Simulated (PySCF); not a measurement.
**What different calculations give for C2H6In+ (SMILES [CH3][In+][CH3])**

```
quantity                         value                     level  conditions
--------------------------  ----------  ------------------------  ----------
highest occupied level       -14.36 eV  M06-2X/def2-TZVPD, PySCF         [1]
highest occupied level       -12.27 eV     PBE/def2-TZVPD, PySCF         [2]
highest occupied level       -15.49 eV   ωB97X/def2-TZVPD, PySCF         [2]
mean static polarisability  53.8 bohr³  M06-2X/def2-TZVPD, PySCF         [1]
mean static polarisability  57.1 bohr³     PBE/def2-TZVPD, PySCF         [2]
mean static polarisability  54.9 bohr³   ωB97X/def2-TZVPD, PySCF         [2]
orbital gap                    8.43 eV  M06-2X/def2-TZVPD, PySCF         [1]
orbital gap                    4.99 eV     PBE/def2-TZVPD, PySCF         [2]
orbital gap                   10.86 eV   ωB97X/def2-TZVPD, PySCF         [2]
```

[1] gas phase, geometry PBE0-D3(BJ)/def2-SVP (not a minimum). [2] gas phase, geometry B3LYP-D3(BJ)/def2-SVP.

Each value carries the errors of the level beside it; levels differ from row to row.
